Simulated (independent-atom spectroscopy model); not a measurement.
## Angle-resolved photoemission from 0.32 nm Ru on InP

Calculated: angle-resolved photoelectron peak ratio of a uniform film on a substrate, with effective attenuation lengths from TPP-2M inelastic mean free paths (nominal band gaps) corrected for elastic scattering by the single-scattering albedo, Dirac-Hartree-Slater cross sections, magic-angle geometry in the dipole approximation. Angles are from the surface normal. Film Ru (12.25 g/cm³) on InP (4.81 g/cm³), photon energy 1486.7 eV, peaks Ru 3d5/2 (film) and In 3d5/2 (substrate).

Attenuation lengths: 1.26 nm for the film peak in the film, 1.11 nm for the substrate peak in the film and 1.98 nm in the substrate.

The ratio is R = R∞·[1 − exp(−d/(L_f cos θ))]/exp(−d/(L_s cos θ)), with L_f and L_s the first two lengths and R∞ = 1.292 the ratio of the bulk signals, which holds the third.

| emission angle (°) | film/substrate ratio |
| --- | --- |
| 0 | 0.387 |
| 10 | 0.394 |
| 20 | 0.417 |
| 30 | 0.459 |
| 40 | 0.532 |
| 45 | 0.587 |
| 50 | 0.661 |
| 55 | 0.765 |
